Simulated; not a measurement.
**Data sheet: CdTe (DFT)**

CdTe:
```cif
data_CdTe
_chemical_formula_sum 'Cd1 Te1'
_space_group_name_H-M_alt 'Pm-3m'
_space_group_IT_number 221
_space_group_name_Hall '-P 4 2 3'
_cell_length_a 3.70283
_cell_length_b 3.70283
_cell_length_c 3.70283
_cell_angle_alpha 90.000
_cell_angle_beta 90.000
_cell_angle_gamma 90.000
loop_
_atom_site_label
_atom_site_type_symbol
_atom_site_symmetry_multiplicity
_atom_site_Wyckoff_symbol
_atom_site_fract_x
_atom_site_fract_y
_atom_site_fract_z
_atom_site_occupancy
Cd1 Cd 1 a 0.00000 0.00000 0.00000 1
Te1 Te 1 b 0.50000 0.50000 0.50000 1
```

Space group Pm-3m (No. 221), CsCl type; conventional cell a = b = c = 3.7028 Å, α = β = γ = 90.00°.

Method: the unnamed program at the PBEsol level (PAW). Structure relaxed to zero pressure with the same functional. Other levels are named where they apply.

**Cell and energy**

- Volume per atom: 25.38 Å³
- Density: 7.85 g/cm³
- Formation energy from the elements (no fitted shifts): 0.085 eV/atom

**Electronic structure**

- Electronic character = metallic (no gap)
- Density of states at the Fermi level = 0.71 states/eV per atom (mean over ±0.08 eV)
- Gap with spin–orbit coupling = none (metallic)

**Mechanics**

Bulk modulus (Birch–Murnaghan fit): 55.7 GPa
Pressure derivative B′: 4.9
Elastic constants (relaxed ions, GPa): C11 = 53.0, C12 = 56.2, C44 = -1.0
Mechanical stability: unstable (C has a negative eigenvalue)

**Phonons**

Highest zone-centre frequency: 61 cm⁻¹
Zone-centre stability: no imaginary mode at Γ

The start of the workflow was typed in or built on a structure type; neither database checked (COD, Materials Project) lists it. It is not the phase usual at ambient conditions (space group No. 216). The cell was relaxed with PBEsol under the symmetry of its start. As this level gives no gap, shear constants depend on the k-mesh and smearing (Fermi–Dirac, 0.1 eV here). As this level gives no gap, phonon frequencies hold no LO–TO term and depend on the k-mesh and smearing (Fermi–Dirac, 0.1 eV here). The references are the lowest solids computed at this level, not always the standard phases. Spin–orbit coupling is left out wherever it is not named.

Potentials: the earlier of the program's two PAW sets. The files were generated under PBE; for other functionals the program regenerates the frozen cores, and for LDA and PBEsol the local potential too.
